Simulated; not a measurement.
Fe3Co:
```cif
data_CoFe3
_chemical_formula_sum 'Fe3 Co1'
_space_group_name_H-M_alt 'P 1'
_space_group_IT_number 1
_cell_length_a 4.02177
_cell_length_b 4.02177
_cell_length_c 2.83571
_cell_angle_alpha 90.000
_cell_angle_beta 90.000
_cell_angle_gamma 90.000
loop_
_space_group_symop_operation_xyz
  'x, y, z'
loop_
_atom_site_label
_atom_site_type_symbol
_atom_site_fract_x
_atom_site_fract_y
_atom_site_fract_z
_atom_site_occupancy
Fe1 Fe 0.50000 0.50000 0.00000 1
Fe2 Fe 0.50000 0.00000 0.50000 1
Fe3 Fe 0.00000 0.50000 0.50000 1
Co1 Co 0.00000 0.00000 0.00000 1
```
The run started spin-polarised and ended ferromagnetic.

Relaxed with r²SCAN.

**Question.** Which orbitals make up the states near the Fermi level at the r²SCAN level (PAW)?

**Answer.** Within 0.5 eV of the Fermi level: Fe 3d 68 %, Co 3d 14 %, Fe 4s 9 %, outside the projected shells 6 %. Projections are on Löwdin-orthogonalised atomic valence shells; empty p or d shells of many metals are not among them.

**Question.** Tabulate the density of states.

**Answer.** States/eV per cell of 4 atoms, in 0.25 eV bins, energy from the Fermi level.

| E (eV) | total | Fe 3d | Co 3d | Fe 4s |
|---|---|---|---|---|
| -7.85 | 0.33 | 0.00 | 0.00 | 0.23 |
| -7.60 | 0.37 | 0.01 | 0.00 | 0.26 |
| -7.35 | 0.42 | 0.01 | 0.00 | 0.28 |
| -7.10 | 0.47 | 0.02 | 0.01 | 0.30 |
| -6.85 | 0.51 | 0.03 | 0.01 | 0.32 |
| -6.60 | 0.57 | 0.04 | 0.01 | 0.35 |
| -6.35 | 0.65 | 0.07 | 0.02 | 0.39 |
| -6.10 | 0.76 | 0.11 | 0.03 | 0.44 |
| -5.85 | 0.95 | 0.20 | 0.06 | 0.49 |
| -5.60 | 2.06 | 0.92 | 0.29 | 0.59 |
| -5.35 | 3.10 | 1.64 | 0.56 | 0.65 |
| -5.10 | 4.07 | 2.35 | 0.85 | 0.62 |
| -4.85 | 4.39 | 2.67 | 0.92 | 0.57 |
| -4.60 | 3.06 | 1.83 | 0.68 | 0.38 |
| -4.35 | 3.72 | 2.38 | 0.85 | 0.33 |
| -4.10 | 7.17 | 4.96 | 1.63 | 0.36 |
| -3.85 | 5.20 | 3.30 | 1.27 | 0.40 |
| -3.60 | 6.02 | 3.82 | 1.48 | 0.43 |
| -3.35 | 7.11 | 4.74 | 1.57 | 0.49 |
| -3.10 | 4.02 | 2.50 | 0.90 | 0.37 |
| -2.85 | 4.07 | 2.46 | 1.09 | 0.27 |
| -2.60 | 5.25 | 3.28 | 1.59 | 0.16 |
| -2.35 | 8.21 | 4.61 | 3.33 | 0.08 |
| -2.10 | 9.65 | 6.02 | 3.26 | 0.09 |
| -1.85 | 11.93 | 8.84 | 2.61 | 0.10 |
| -1.60 | 8.59 | 5.76 | 2.15 | 0.18 |
| -1.35 | 7.67 | 4.68 | 2.24 | 0.22 |
| -1.10 | 6.98 | 4.38 | 1.83 | 0.23 |
| -0.85 | 5.62 | 3.90 | 0.93 | 0.26 |
| -0.60 | 3.59 | 2.67 | 0.37 | 0.19 |
| -0.35 | 3.23 | 2.45 | 0.39 | 0.17 |
| -0.10 | 1.35 | 0.89 | 0.18 | 0.16 |
| 0.15 | 1.38 | 0.83 | 0.24 | 0.17 |
| 0.40 | 1.30 | 0.75 | 0.21 | 0.17 |
| 0.65 | 1.06 | 0.57 | 0.12 | 0.17 |
| 0.90 | 2.51 | 1.74 | 0.35 | 0.19 |
| 1.15 | 3.23 | 2.12 | 0.65 | 0.20 |
| 1.40 | 4.21 | 2.52 | 1.24 | 0.19 |
| 1.65 | 5.02 | 2.94 | 1.63 | 0.18 |
| 1.90 | 4.71 | 2.69 | 1.57 | 0.17 |
| 2.15 | 3.72 | 2.71 | 0.56 | 0.17 |
| 2.40 | 5.72 | 4.53 | 0.72 | 0.18 |
| 2.65 | 6.77 | 5.87 | 0.39 | 0.20 |
| 2.90 | 4.16 | 3.52 | 0.13 | 0.19 |
| 3.15 | 2.02 | 1.37 | 0.10 | 0.19 |
| 3.40 | 1.58 | 0.89 | 0.07 | 0.25 |
| 3.65 | 1.37 | 0.66 | 0.07 | 0.24 |
| 3.90 | 1.22 | 0.52 | 0.06 | 0.23 |
| 4.15 | 1.07 | 0.39 | 0.05 | 0.20 |
| 4.40 | 1.01 | 0.34 | 0.04 | 0.20 |
| 4.65 | 0.96 | 0.30 | 0.04 | 0.19 |

Space group P4/mmm. The first step of the workflow began from a Materials Project structure, measured or hypothetical; the Crystallography Open Database copy checked does not list it. With Fe and Co taken as one species the cell has the higher symmetry Im-3m, so it may be an ordered model of a mixed-site phase. Whether it is the stable phase at ambient conditions was not checked. The cell was relaxed with r²SCAN under the symmetry of its start; whether a distortion lowers the energy is not shown. Spin order of the final state: ferromagnetic, chosen from 3 collinear starts compared on coarse meshes (ties went to the first, and starts can fall back to one state), not a proven ground state. Other orbital occupations within this spin state were not tried. For itinerant 3d metals, meta-GGAs of the SCAN family and hybrids are commonly reported to give too large moments.

Potentials: the later of the program's two PAW sets.
